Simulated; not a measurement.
Question: CaGaN in space group P4/nmm (No. 129; Ga on 2c, Ca on 2c, N on 2c) is relaxed with plane-wave PAW PBEsol. What lattice parameters of the conventional cell result?

Answer: a = 3.529 Å, c = 7.477 Å.

Question: Give the free coordinates with the occupied sites.

Answer: In one choice of origin and axes:

```json
[
 {"atom": "Ga", "site": "2c", "symmetry": "4mm", "x": "0.0000", "y": "0.5000", "z": "0.0823"},
 {"atom": "Ca", "site": "2c", "symmetry": "4mm", "x": "0.5000", "y": "0.0000", "z": "0.3513"},
 {"atom": "N", "site": "2c", "symmetry": "4mm", "x": "0.0000", "y": "0.5000", "z": "0.3291"}
]
```

Question: Is it a metal or does it have a gap at this level?

Answer: No gap at this level.

The workflow started from an entry of the Crystallography Open Database (COD). Its standing as an ambient phase is unchecked. The cell was relaxed with PBEsol under the symmetry of its start; its stability against distortions is not shown here. Scalar-relativistic: spin–orbit coupling is off unless named, which matters more the heavier the elements.

Potentials: the later of the program's two PAW sets.
